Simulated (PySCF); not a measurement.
A molecule has these computed properties:

| Property | Value |
|---|---|
| highest occupied level (PBE/def2-TZVPD, PySCF; gas phase, geometry B3LYP-D3(BJ)/def2-TZVP) | -5.30 eV |
| orbital gap (PBE/def2-TZVPD, PySCF; gas phase, geometry B3LYP-D3(BJ)/def2-TZVP) | 4.12 eV |
| mean static polarisability (PBE/def2-TZVPD, PySCF; gas phase, geometry B3LYP-D3(BJ)/def2-TZVP) | 61.2 bohr³ |
| highest occupied level (ωB97X/def2-TZVPD, PySCF; gas phase, geometry TPSSh-D3(BJ)/def2-TZVP) | -8.82 eV |
| dipole moment (PBE/def2-TZVPD, PySCF; gas phase, geometry TPSSh-D3(BJ)/def2-TZVP) | 0.00 D |
| orbital gap (ωB97X/def2-TZVPD, PySCF; gas phase, geometry TPSSh-D3(BJ)/def2-TZVP) | 9.87 eV |
| mean static polarisability (PBE/def2-TZVPD, PySCF; gas phase, geometry TPSSh-D3(BJ)/def2-TZVP) | 61.5 bohr³ |
| mean static polarisability (ωB97X/def2-TZVPD, PySCF; gas phase, geometry TPSSh-D3(BJ)/def2-TZVP) | 55.7 bohr³ |
| dipole moment (PBE/def2-TZVPD, PySCF; gas phase, geometry B3LYP-D3(BJ)/def2-TZVP) | 0.00 D |

Question: Which substance is it?
A. C2H6Mg (SMILES [CH3][Mg][CH3])
B. F2Mg (SMILES [F][Mg][F])
C. CH3Mg+ (SMILES [CH3][Mg+])
D. ClFMg (SMILES [F][Mg][Cl])

Answer: A, C2H6Mg (SMILES [CH3][Mg][CH3]). The others differ: ClFMg (SMILES [F][Mg][Cl]) has highest occupied level -7.68 eV (PBE/def2-TZVPD, PySCF) and orbital gap 5.13 eV (PBE/def2-TZVPD, PySCF); F2Mg (SMILES [F][Mg][F]) has mean static polarisability 18.0 bohr³ (ωB97X/def2-TZVPD, PySCF; gas phase, geometry PBE0-D3(BJ)/def2-TZVP) and highest occupied level -12.88 eV (ωB97X/def2-TZVPD, PySCF; gas phase, geometry PBE0-D3(BJ)/def2-TZVP); CH3Mg+ (SMILES [CH3][Mg+]) has highest occupied level -12.15 eV (PBE/def2-TZVPD, PySCF; gas phase, geometry PBE0-D3(BJ)/def2-TZVP) and highest occupied level -15.08 eV (ωB97X/def2-TZVPD, PySCF; gas phase, geometry PBE0-D3(BJ)/def2-TZVP).
